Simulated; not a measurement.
The cell whose phonons are given is a generated cell of TiB2: the first start was made by placing the elements on the sites of a structure type, and the end was not matched to a known phase here, so it may be hypothetical. Known forms of TiB2 include space group No. 191.

Phonons of a relaxed structure of TiB2 by density-functional perturbation theory (low response-accuracy setting, no LO–TO term) at Γ and zone-boundary points with q components 0 or ½ of the primitive reciprocal vectors. Method: PBE (plane waves to 420 eV, PAW, scalar-relativistic). Γ-centred k-mesh 20×20×20, Fermi–Dirac smearing 0.05 eV. The values are rounded to 5 cm⁻¹; in metals and narrow-gap cells they move by 10 % and more with mesh and smearing.

```yaml
crystal:
  lattice:
    - [-1.60145, 1.60145, 2.99801]
    - [1.60145, -1.60145, 2.99801]
    - [1.60145, 1.60145, -2.99801]
  atoms:
    - { symbol: Ti, position: [0.00000, 0.00000, 0.00000] }
    - { symbol: B, position: [0.36887, 0.36887, 0.00000] }
    - { symbol: B, position: [0.63113, 0.63113, 0.00000] }
```

Space group I4/mmm (No. 139).

```
q                     wavenumbers (cm⁻¹; i marks imaginary)
-----------  ----------------------------------------------
Γ                     0 (×3), 340 (×2), 450 (×2), 470, 1065
N (½, 0, 0)    135, 235, 300, 325, 340, 435, 440, 450, 1080
X (½, ½, 0)  285i, 155i, 235, 255, 400, 410, 470, 490, 1085
M (½, ½, ½)  305i (×2), 270i, 375 (×2), 420 (×2), 480, 1105
```

It is dynamically unstable: imaginary modes at X (½, ½, 0) (285i cm⁻¹), M (½, ½, ½) (305i cm⁻¹).

Following the mode at M (½, ½, ½) (one member of a degenerate set): The pattern moves Ti by 0.55, B by 1.00 (largest amplitude of each element, relative to the largest of all) and lowers the symmetry to Pmmn (No. 59) in a cell of 6 atoms. On relaxation it does not go back: it reaches P6/mmm (No. 191), AFLOW prototype AB2_hP3_191_a_d (C32, as in AlB2), 1.20 eV/atom below the parent; volume -16.5 %.

TiB2 has the hexagonal space group P6/mmm (No. 191), Pearson symbol hP3. Lattice parameters: a = 3.0318 Å, b = 3.0318 Å, c = 3.2244 Å, α = 90.00°, β = 90.00°, γ = 120.00°. Ti on 1b is surrounded by 12 B at 2.380 Å and 6 Ti at 3.032 Å and 2 Ti at 3.224 Å. B on 2c is coordinated by 3 B at 1.750 Å and 6 Ti at 2.380 Å. (Neighbours: up to the widest gap in distance over summed covalent radii, below 1.35, at either atom; cation-cation and far metal-metal contacts left out.)

Following the mode at X (½, ½, 0): The pattern moves Ti by 0.53, B by 1.00 (largest amplitude of each element, relative to the largest of all) and lowers the symmetry to Cmme (No. 67) in a cell of 6 atoms. On relaxation it does not go back: it reaches Cmme (No. 67), 0.38 eV/atom below the parent; volume -3.9 %.

TiB2 is taken in the orthorhombic space group Cmme (No. 67), Pearson symbol oS12. Cell: a = 4.702 Å, b = 5.663 Å, c = 4.440 Å, α = 90.00°, β = 90.00°, γ = 90.00°. Ti on 4g sees 6 B at 2.218–2.412 Å and 4 B at 2.655 Å and 2 Ti at 2.709 Å and 2 Ti at 3.135 Å. B on 8m is coordinated by 1 B at 1.630 Å and 1 B at 1.729 Å and 3 Ti at 2.218–2.412 Å and 2 Ti at 2.655 Å. (Neighbours: up to the widest gap in distance over summed covalent radii, below 1.35, at either atom; cation-cation and far metal-metal contacts left out.)
(The calculation used a cell of 6 atoms; values per cell refer to that cell.)

No spin polarisation in the result.
